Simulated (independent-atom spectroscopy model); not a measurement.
Simulated: specular X-ray reflectivity by Parratt recursion with Névot-Croce roughness and Henke factors; no beam divergence or background; θ is the grazing angle of incidence, not 2θ. Photon energy 8047.8 eV (λ = 1.5406 Å).

Question: A film of Sc lies on SrTiO₃ (density 5.12 g/cm³, roughness 0.6 nm). What thickness, density and surface roughness give this curve?

| θ (°) | log₁₀ R |
| --- | --- |
| 0.1 | -0.03 |
| 0.15 | -0.05 |
| 0.2 | -0.09 |
| 0.25 | -0.21 |
| 0.3 | -0.63 |
| 0.35 | -0.97 |
| 0.4 | -1.38 |
| 0.45 | -2.11 |
| 0.5 | -5.34 |
| 0.55 | -2.62 |
| 0.6 | -2.37 |
| 0.65 | -2.47 |
| 0.7 | -2.85 |
| 0.75 | -3.76 |
| 0.8 | -4.03 |
| 0.85 | -3.31 |
| 0.9 | -3.17 |
| 0.95 | -3.31 |
| 1 | -3.73 |
| 1.05 | -4.70 |
| 1.1 | -4.39 |
| 1.15 | -3.89 |
| 1.2 | -3.80 |
| 1.25 | -3.96 |
| 1.3 | -4.40 |
| 1.35 | -5.19 |
| 1.4 | -4.78 |
| 1.45 | -4.41 |
| 1.5 | -4.35 |
| 1.55 | -4.52 |
| 1.6 | -4.95 |
| 1.65 | -5.49 |
| 1.7 | -5.16 |
| 1.75 | -4.88 |
| 1.8 | -4.85 |
| 1.85 | -5.03 |
| 1.9 | -5.41 |
| 1.95 | -5.76 |
| 2 | -5.53 |
| 2.05 | -5.33 |
| 2.1 | -5.32 |
| 2.15 | -5.50 |
| 2.2 | -5.82 |
| 2.25 | -6.04 |
| 2.3 | -5.90 |
| 2.35 | -5.76 |
| 2.4 | -5.78 |
| 2.45 | -5.94 |
| 2.5 | -6.20 |
| 2.55 | -6.35 |
| 2.6 | -6.27 |
| 2.65 | -6.18 |
| 2.7 | -6.22 |
| 2.75 | -6.36 |
| 2.8 | -6.56 |
| 2.85 | -6.67 |
| 2.9 | -6.64 |
| 2.95 | -6.60 |
| 3 | -6.65 |
| 3.05 | -6.77 |

Answer: The curve was made with thickness 14.8 nm, density 2.65 g/cm³ and roughness 0.37 nm. In a fit the fringe spacing fixes the thickness, the fringe contrast the density (the film is lighter than the substrate, whose critical angle can dominate), and the decay at high angle the roughness. Three successive clear minima on this grid, from 2.25° to 2.85°, give λ/(2Δsin θ) ≈ 15 nm without a refraction correction.
